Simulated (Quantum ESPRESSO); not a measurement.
Na3BrO, space group Pm-3m (No. 221):

```
CELL_PARAMETERS angstrom
      4.53313     0.00000     0.00000
      0.00000     4.53313     0.00000
      0.00000     0.00000     4.53313
ATOMIC_POSITIONS crystal
  Na 0.00000 0.50000 0.50000
  Na 0.50000 0.00000 0.50000
  Na 0.50000 0.50000 0.00000
  Br 0.00000 0.00000 0.00000
  O  0.50000 0.50000 0.50000
```
Geometry: a computed entry of the Materials Project; it was not checked against measured cells. It is Na3BrO in Pm-3m; whether this form has been observed was not checked. Stability against distortions was not tested.

```json
[
 {"site": "Na", "Wyckoff letter": "c", "site symmetry": "4/mmm"},
 {"site": "Br", "Wyckoff letter": "a", "site symmetry": "m-3m"},
 {"site": "O", "Wyckoff letter": "b", "site symmetry": "m-3m"}
]
```

Cores are frozen. Na had no test against all-electron runs.

### Question
Where does symmetry force the field gradient to vanish or to be axial, and what does the PAW reconstruction of the field gradient on a scalar-relativistic PBE ground state (a modified build of Quantum ESPRESSO, JTH datasets) give?

### Answer
```
site                                by symmetry  Vzz (a.u.)   η_Q
----  -----------------------------------------  ----------  ----
Na    axial, η = 0 (an axis of order 3 or more)      -0.451  0.00
Br                        vanishes (cubic site)           0     –
O                         vanishes (cubic site)           0     –
```
